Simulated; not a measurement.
Relaxed C (space group R-3m):

```
CELL_PARAMETERS angstrom
      1.22764     0.70878     3.34924
     -1.22764     0.70878     3.34924
      0.00000    -1.41755     3.34924
ATOMIC_POSITIONS crystal
  C  0.33335 0.33335 0.33335
  C  0.66665 0.66665 0.66665
```

Two-dimensional scan of atom 2 (C, nearest neighbour C at 1.418 Å; its periodic images, 2.5 Å or more away, move with it): u runs along (1.000, 0.000, 0.000), v along (0.000, 1.000, 0.000) (Cartesian). Cell and other atoms are fixed.

Method: r2SCAN+rVV10 (plane waves to 500 eV, PAW, scalar-relativistic). k mesh 13×13×13 (Γ-centred), Fermi-Dirac smearing 0.05 eV. Stress and pressure are positive under compression. Points where atoms come too close for the PAW data are left out (x in tables, blank in figures). This is rhombohedral (ABC-stacked) graphite, a semimetal whose bands touch between the points of this mesh, so energies and forces shift somewhat with the k mesh and the smearing. C was relaxed with its symmetry unable to fall. The relaxation of C began in C2/m and ended in this group. This is one of several known forms of C; the measured ambient cells at hand have space group No. 194 or 225 or 227.

```json
[
 {"P (GPa)": "v = -0.350", "u = -0.350": "x", "u = -0.233": "x", "u = -0.117": "x", "u = 0.000": "x", "u = 0.117": "x", "u = 0.233": "x", "u = 0.350": "x"},
 {"P (GPa)": "v = -0.233", "u = -0.350": "43.7", "u = -0.233": "36.6", "u = -0.117": "…", "u = 0.000": "32.6", "u = 0.117": "…", "u = 0.233": "36.6", "u = 0.350": "43.7"},
 {"P (GPa)": "v = -0.117", "u = -0.350": "41.1", "u = -0.233": "21.6", "u = -0.117": "11.1", "u = 0.000": "7.3", "u = 0.117": "11.1", "u = 0.233": "21.6", "u = 0.350": "41.1"},
 {"P (GPa)": "v = 0.000", "u = -0.350": "x", "u = -0.233": "25.2", "u = -0.117": "6.4", "u = 0.000": "0.0", "u = 0.117": "6.4", "u = 0.233": "25.2", "u = 0.350": "x"},
 {"P (GPa)": "v = 0.117", "u = -0.350": "x", "u = -0.233": "41.6", "u = -0.117": "14.6", "u = 0.000": "5.5", "u = 0.117": "14.6", "u = 0.233": "41.6", "u = 0.350": "x"},
 {"P (GPa)": "v = 0.233", "u = -0.350": "x", "u = -0.233": "x", "u = -0.117": "29.6", "u = 0.000": "18.4", "u = 0.117": "29.6", "u = 0.233": "x", "u = 0.350": "x"},
 {"P (GPa)": "v = 0.350", "u = -0.350": "x", "u = -0.233": "x", "u = -0.117": "48.0", "u = 0.000": "…", "u = 0.117": "48.0", "u = 0.233": "x", "u = 0.350": "x"}
]
```

Some entries are withheld; supply them.


- v = -0.233, u = -0.117: 33.3
- v = -0.233, u = 0.117: 33.3
- v = 0.350, u = 0.000: 33.5

(A displaced cell: forces are minus the slopes of the energy, force constants its curvatures, and phonons follow from these.)
